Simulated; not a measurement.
Relaxed SnS₂ (CdI2 type):

```
SnS2
1.0
    7.25207     0.00000     0.00000
   -1.81302     3.14024     0.00000
    0.00000     0.00000     5.57350
Sn S
2 4
Direct
  0.00000   0.00000   0.00000
  0.50000   0.00000   0.00000
  0.16667   0.66667   0.26443
  0.66667   0.66667   0.26443
  0.33333   0.33333   0.73557
  0.83333   0.33333   0.73557
```

In each cell atom 1 (Sn, nearest neighbour S at 2.560 Å; its periodic images, 3.6 Å or more away, move with it) moves by s·(0.577, 0.577, 0.577) (along Cartesian [111]), the rest being held.

Computed with PBEsol-D3(BJ) (plane waves to 420 eV, PAW, scalar-relativistic). k mesh 9×9×5 (Γ-centred), Fermi-Dirac smearing 0.05 eV. F∥ is the force on the atom along that direction. SnS2 was relaxed with its symmetry unable to fall.

```tsv
s (Å)	F∥ (eV/Å)
-0.260	3.800
-0.208	3.022
-0.156	2.256
-0.104	1.499
-0.052	0.748
0.000	0.000
0.052	-0.748
0.104	-1.499
0.156	-2.256
0.208	-3.022
0.260	-3.800
```

Question: What is the force constant k = d²E/ds² of this move at s = 0?

Answer: 14.4 eV/Å². The forces along the line at the two nearest points give (0.748 − (-0.748)) / (2·0.052) = 14.38 eV/Å²; the next pair corrects for the finite step.

(For displaced atoms, the force is minus the slope of the energy, and its curvature is a force constant, which sets phonon frequencies.)
